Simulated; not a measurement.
An input:

Input:
```yaml
crystal:
  lattice:
    - [-1.322810016, 2.761158403, 2.322462554]
    - [1.322810016, -2.761158403, 2.322462554]
    - [1.322810016, 2.761158403, -2.322462554]
  atoms:
    - { symbol: C, position: [0.670140355, 0.6770546619, 0.3471950169] }
    - { symbol: C, position: [0.329859645, 0.3229453381, 0.6528049831] }
    - { symbol: C, position: [0.829859645, 0.1770546619, 0.006914307] }
    - { symbol: C, position: [0.170140355, 0.8229453381, 0.993085693] }
    - { symbol: C, position: [0.25, 0.25, 0.0] }
    - { symbol: C, position: [0.75, 0.75, 0.0] }
kpoints:
  mp_grid: { grid: [12, 12, 12] }
basis: { xc_grid: 2 }
hamiltonian:
  xc: pbesol
  pseudopotentials: { paw: { folder: ./paw }, kind: paw }
scf:
  occupations: { method: gaussian, width: 0.01 }
relax:
  f_tol: 0.002
  max_steps: 60
  cell: { stress_tol: 0.03 }
output: { eigenvalues: true }
```

Task: How many symmetry operations and irreducible k-points will the run report?

Result: 8 operations, 280 of 1728 k-points.

Task: With a cutoff of 420 eV, how many plane waves at Γ?

Result: 663.

It took roughly 40 core-seconds on shared server cores.

Space group Ibam. The start of the workflow was typed in or built on a structure type; neither database checked (COD, Materials Project) lists it. It is not the phase usual at ambient conditions (space group No. 194, 227). The cell was relaxed with PBEsol under the symmetry of its start; whether a distortion lowers the energy is not shown.

Potentials: the earlier of the program's two PAW sets. The files were generated under PBE; for other functionals the program regenerates the frozen cores, and for LDA and PBEsol the local potential too.

The program is a plane-wave DFT code.
